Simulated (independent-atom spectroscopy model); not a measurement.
Angle-resolved photoemission from 13 nm Zr on SrTiO₃

Calculated: angle-resolved photoelectron peak ratio of a uniform film on a substrate, with effective attenuation lengths from TPP-2M inelastic mean free paths (nominal band gaps) corrected for elastic scattering by the single-scattering albedo, Dirac-Hartree-Slater cross sections, magic-angle geometry in the dipole approximation. Angles are from the surface normal. Film Zr (6.13 g/cm³) on SrTiO₃ (5.12 g/cm³), photon energy 9251.7 eV, peaks Zr 2s (film) and Ti 1s (substrate).

Attenuation lengths: 9.57 nm for the film peak in the film, 6.39 nm for the substrate peak in the film and 5.83 nm in the substrate.

The ratio is R = R∞·[1 − exp(−d/(L_f cos θ))]/exp(−d/(L_s cos θ)), with L_f and L_s the first two lengths and R∞ = 1.829 the ratio of the bulk signals, which holds the third.

| emission angle (°) | film/substrate ratio |
| --- | --- |
| 0 | 10.4 |
| 10 | 10.8 |
| 20 | 12.2 |
| 30 | 15.2 |
| 40 | 21.6 |
| 45 | 27.7 |
| 50 | 38.1 |
| 55 | 57.5 |
